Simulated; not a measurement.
The relaxed structure here is a generated cell of Ga2O3: the first start was made by a random draw of sites in a space group, and the end was not matched to a known phase here, so it may be hypothetical. Known forms of Ga2O3 include space group No. 12, 167.

One stationary structure of Ga₂O₃. Space group P6/mmm (No. 191). These are PBEsol (plane waves to 420 eV, PAW, scalar-relativistic) values and carry that method's errors.

```cif
data_Ga2O3
_chemical_formula_sum 'Ga2 O3'
_space_group_name_H-M_alt 'P6/mmm'
_space_group_IT_number 191
_space_group_name_Hall '-P 6 2'
_cell_length_a 4.22427
_cell_length_b 4.22427
_cell_length_c 5.01941
_cell_angle_alpha 90.000
_cell_angle_beta 90.000
_cell_angle_gamma 120.000
loop_
_atom_site_label
_atom_site_type_symbol
_atom_site_symmetry_multiplicity
_atom_site_Wyckoff_symbol
_atom_site_fract_x
_atom_site_fract_y
_atom_site_fract_z
_atom_site_occupancy
Ga1 Ga 1 b 0.00000 0.00000 0.50000 1
Ga2 Ga 1 a 0.00000 0.00000 0.00000 1
O1 O 3 g 0.50000 0.50000 0.50000 1
```

| Item | Result |
|---|---|
| Volume per atom | 15.51 Å³ |
| Band gap | no gap (metallic) |
| Density of states at the Fermi level | about 0.31 states/eV/atom (0.05 eV Fermi–Dirac broadening, 13×13×9 k-mesh) |
| Shortest distances | Ga–O 2.11 Å; O–O 2.11 Å; Ga–Ga 2.51 Å |
| k-mesh | 13×13×9 |

Band energies at high-symmetry points (eV from the Fermi level; labels of this space group; no spin-orbit coupling), from −5 eV up to 3.3 eV:

```csv
point,energies
Γ,-1.34 -1.34 -0.01 0.02 0.75 1.46 1.46
M,-4.75 -4.08 -3.44 -3.44 -3.14 -2.14 -1.98 -1.42 -0.13 0.01 1.30 2.72
K,-4.06 -4.06 -3.90 -2.99 -2.99 -2.67 -1.68 -1.68 0.26 0.38 0.77 0.77
A,-3.38 -2.88 -1.39 -1.39 -0.01 1.47 1.47 3.28 3.28
L,-4.02 -3.94 -3.83 -2.14 -2.07 -1.96 -1.61 0.64 1.24 1.30 2.99
H,-4.05 -4.05 -3.40 -3.40 -1.60 -1.60 -1.15 0.38 0.80 1.77 1.77
```

The run was done without spin polarisation, so a magnetic state was not tested.

The run could not lose the symmetry of its start: the end is stationary, and may be a saddle point rather than a minimum.

All atoms sit on sites fixed by symmetry, so only the cell could relax.
